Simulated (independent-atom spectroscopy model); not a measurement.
# X-ray reflectivity of La / Al₂O₃

Simulated: specular X-ray reflectivity by Parratt recursion with Névot-Croce roughness and Henke factors; no beam divergence or background; θ is the grazing angle of incidence, not 2θ. Photon energy 8047.8 eV; layers from the top.

| layer | density (g/cm³) | thickness (nm) | roughness of its top (nm) |
| --- | --- | --- | --- |
| La | 5.46 | 2.38 | 0.79 |
| Al₂O₃ | 3.95 | substrate | 0.29 |

(θ (°), log₁₀ R): (0.100, -0.04), (0.150, -0.06), (0.200, -0.09), (0.250, -0.12), (0.300, -0.68), (0.350, -1.30), (0.400, -1.67), (0.450, -1.95), (0.500, -2.18), (0.550, -2.37), (0.600, -2.54), (0.650, -2.69), (0.700, -2.83), (0.750, -2.96), (0.800, -3.08), (0.850, -3.20), (0.900, -3.31), (0.950, -3.43), (1.000, -3.54), (1.050, -3.66), (1.100, -3.77), (1.150, -3.89), (1.200, -4.01), (1.250, -4.14), (1.300, -4.27), (1.350, -4.40), (1.400, -4.54), (1.450, -4.68), (1.500, -4.84), (1.550, -4.99), (1.600, -5.16), (1.650, -5.34), (1.700, -5.53), (1.750, -5.73), (1.800, -5.94), (1.850, -6.16), (1.900, -6.39), (1.950, -6.60), (2.000, -6.76), (2.050, -6.84)

The reflectivity stays below one half from 0.3° on. Away from its ends the grid shows no minima deeper than 0.02 in log₁₀ R, and log₁₀ R is -6.8 at 2.05°.
